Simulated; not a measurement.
Input for the program (plane-wave DFT, PAW):

```yaml
crystal:
  lattice:
    - [5.5347008327, 0.0, 0.0]
    - [-2.7673504164, 4.7931915235, 0.0]
    - [0.0, 0.0, 3.9694091737]
  atoms:
    - { symbol: "Y", position: [0.0, 0.0, -0.0085489947] }
    - { symbol: Si, position: [0.6666666667, 0.3333333333, -0.0538978443] }
    - { symbol: Si, position: [0.3333333333, 0.6666666667, -0.0538978443] }
    - { symbol: Rh, position: [0.0, 0.5, 0.5387815611] }
    - { symbol: Rh, position: [0.5, 0.5, 0.5387815611] }
    - { symbol: Rh, position: [0.5, 0.0, 0.5387815611] }
basis:
  ecutwfc: 420
kpoints:
  mp_grid: { grid: [6, 6, 8] }
hamiltonian:
  xc: pbesol
scf:
  occupations: { method: gaussian, width: 0.1 }
output:
  forces: true
  stress: true
  eigenvalues: true
```

It can be run as
```bash
dft run input.yaml --threads 1 --pin off --backend cpu --events-out ev --progress --plain --runs-dir out  # memory cap (--max-ram) not shown
```

Method: DFT PBEsol, scalar-relativistic, plane waves, PAW.

From the run's log, abridged:

```
Pseudopotentials: kind: paw
Pseudopotential: Y, paw, valence charge 11, recommended cutoff 420 eV (normal)
Pseudopotential: Si, paw, valence charge 4, recommended cutoff 420 eV (normal)
Pseudopotential: Rh, paw, valence charge 17, recommended cutoff 420 eV (normal)
Functional definition: PBEsol
Crystal: 6 atoms, lattice volume = 105.304 Å³
Basis set: ecut = 420 eV, 2053 PW (Γ), exchange–correlation on 80×80×54 points (8 copies of the dense FFT grid, shifted against one another)
Bands: 42, of which v1, the nominal top of the filled ones, is band 35 counted from 1 (34 counted from 0)
Symmetry: 12 space group operations
Space group: P6mm (ITA 183), of the structure as read, at distance tolerance 4.7e-5 Å
k-points: 35 of 288 (time reversal used)
Initial density: superposition of atomic densities (neutral atoms: chi_scale 0, normalization atom), corrected by the library's trained network
Initial wavefunctions: pseudopotential atomic-orbital guess
Functional: x = pbesol(κ = 0.804, μ = 0.12345679), c = pbesol(β = 0.046)
SCF iter   1: F=—  HF=-24058.824040 eV  |F-HF|=—  |Δ(HF+E_count)|=         —  Δρ=7.62e-3  dr2=6.93e-2  ethr=1.77e-3  ⟨swp⟩=5.7  Hψ=5519  notcnv=0
SCF iter   2: F=—  HF=-24058.816047 eV  |F-HF|=—  |Δ(HF+E_count)|=   7.99e-3  Δρ=3.19e-3  dr2=1.29e-2  ethr=9.90e-5  ⟨swp⟩=1.0  Hψ=1750  notcnv=0
SCF iter   3: F=—  HF=-24058.814081 eV  |F-HF|=—  |Δ(HF+E_count)|=   1.97e-3  Δρ=7.00e-4  dr2=7.74e-4  ethr=1.85e-5  ⟨swp⟩=2.4  Hψ=1854  notcnv=0
SCF iter   4: F=—  HF=-24058.813930 eV  |F-HF|=—  |Δ(HF+E_count)|=   1.51e-4  Δρ=1.23e-4  dr2=4.42e-5  ethr=1.11e-6  ⟨swp⟩=2.0  Hψ=2037  notcnv=0
SCF iter   5: F=—  HF=-24058.813918 eV  |F-HF|=—  |Δ(HF+E_count)|=   1.20e-5  Δρ=4.51e-5  dr2=3.10e-6  ethr=6.32e-8  ⟨swp⟩=2.0  Hψ=2052  notcnv=0
SCF iter   6: F=—  HF=-24058.813917 eV  |F-HF|=—  |Δ(HF+E_count)|=   3.84e-7  Δρ=1.53e-5  dr2=1.51e-7  ethr=4.43e-9  ⟨swp⟩=2.4  Hψ=2017  notcnv=0
SCF iter   7: F=-24058.813917 eV  HF=-24058.813917 eV  |F-HF|=2.20e-9  |Δ(HF+E_count)|=   1.60e-8  Δρ=3.44e-6  dr2=1.47e-8  ethr=1.43e-10  ⟨swp⟩=8.5  Hψ=5478  notcnv=0
SCF 1 converged in 7 iterations: F = -24058.813917 eV  dr2 = 1.47e-8
SCF converged after 7 iterations
Free energy (F): -24058.813917 eV
Harris-Foulkes:  -24058.813917 eV  (|F-HF|=2.20e-9)
Internal energy: -24058.805374 eV  (E = F + TS)
E sigma→0 (E₀):  -24058.809646 eV
Entropy (-TS):   -0.008543 eV (-1.424 meV/atom)
Fermi energy:    14.147366 eV
--- Per-component energies (eV) ---
  E_band       = -665.055595
  E_kinetic    = 2110.221145
  E_local      = -7850.430785  (includes V_loc(G=0)·N_el)
  E_nonlocal   = 1172.892962
  E_hartree    = 2954.104290
  E_xc         = -944.686919
  E_vxc        = -1127.982816  (∫ρ·V_xc dr)
  E_paw        = -14344.580516  (= ΣΔE_a)
  E_vpaw       = -877.969655  (= ΣTr[D̂ρ^β])
  E_aug_tail   = 0.002533  (compensation charges beyond the density's cutoff)
  E_ewald      = -7157.368577
  E_core_change = 1.040493  (= ΣΔE_core)
  E_smearing   = -0.008543  (= −TS)
--- Forces (eV/Å), atoms counted from 1 ---
  atom   1  Y      0.00000000     0.00000000     0.20292392
  atom   2  Si     0.00000000     0.00000000     2.89786589
  atom   3  Si     0.00000000     0.00000000     2.89786589
  atom   4  Rh     0.00000000     0.00000000    -1.99954143
  atom   5  Rh     0.00000000     0.00000000    -1.99954143
  atom   6  Rh     0.00000000     0.00000000    -1.99954143
--- Stress (GPa, compression-positive) ---
       -5.302110       0.000000       0.000000
        0.000000      -5.302110       0.000000
        0.000000       0.000000     -15.706201
  P = ⅓ Tr σ = -8.7701 GPa (-87.701 kbar)
--- Band table (eV; the first three rows and the last of 35) ---
  k-point 0: bands = ["-64.1221", "-64.0814", "-64.0814", "-32.4481", "-32.1302", "-32.1302", "-32.1285", "-32.0793", "-32.0793", "-31.8487", "-31.8487", "-31.7484", "-28.8328", "-8.8151", "-8.8151", "-8.7361", "3.6793", "7.0602", "8.6229", "8.7081", "8.7081", "9.6109", "10.1114", "10.4871", "10.4871", "10.6640", "10.6640", "12.6568", "12.6568", "13.0838", "13.0838", "13.1436", "13.6638", "13.6638", "13.7746", "14.8400", "15.6128", "15.6859", "15.6859", "17.7155", "17.7155", "18.5766"]
  k-point 1: bands = ["-64.1221", "-64.0814", "-64.0814", "-32.4480", "-32.1302", "-32.1302", "-32.1294", "-32.0799", "-32.0799", "-31.8486", "-31.8486", "-31.7484", "-28.8320", "-8.8140", "-8.8140", "-8.7520", "3.8268", "6.8203", "8.5449", "8.8636", "8.8636", "10.0317", "10.1924", "10.5207", "10.5207", "10.5288", "10.5288", "12.6394", "12.6394", "13.0926", "13.0926", "13.1158", "13.1739", "13.8104", "13.8104", "14.8405", "15.4075", "15.4075", "16.0051", "17.5825", "17.5825", "18.1386"]
  k-point 2: bands = ["-64.1220", "-64.0814", "-64.0814", "-32.4475", "-32.1317", "-32.1301", "-32.1301", "-32.0814", "-32.0814", "-31.8485", "-31.8485", "-31.7483", "-28.8299", "-8.8114", "-8.8114", "-8.7901", "4.2413", "6.3978", "8.2566", "9.2864", "9.2864", "10.2548", "10.2548", "10.3899", "10.6312", "10.6312", "10.9712", "12.2253", "12.5935", "12.5935", "13.0501", "13.1103", "13.1103", "14.0483", "14.0483", "14.6253", "14.6253", "14.8416", "16.7465", "17.1332", "17.5563", "17.5563"]
  k-point 34: bands = ["-64.1017", "-64.1017", "-64.0813", "-32.2746", "-32.2746", "-32.1090", "-32.1090", "-32.0876", "-32.0838", "-31.8924", "-31.8147", "-31.8147", "-28.8272", "-8.8392", "-8.8103", "-8.8103", "5.7477", "5.7477", "9.0791", "9.0791", "9.1744", "10.2991", "10.2991", "10.5777", "11.2584", "11.2584", "11.5813", "11.8582", "11.8582", "12.1751", "12.4404", "12.4404", "12.5870", "12.8111", "12.8111", "13.5781", "14.2530", "16.4729", "16.4729", "17.3604", "17.3604", "17.9470"]
```

Self-consistency was reached.

Timing: the PBEsol single point behind this (6 atoms in its input) needed 24 s of wall time on one thread (processor not recorded). The program was a development build.
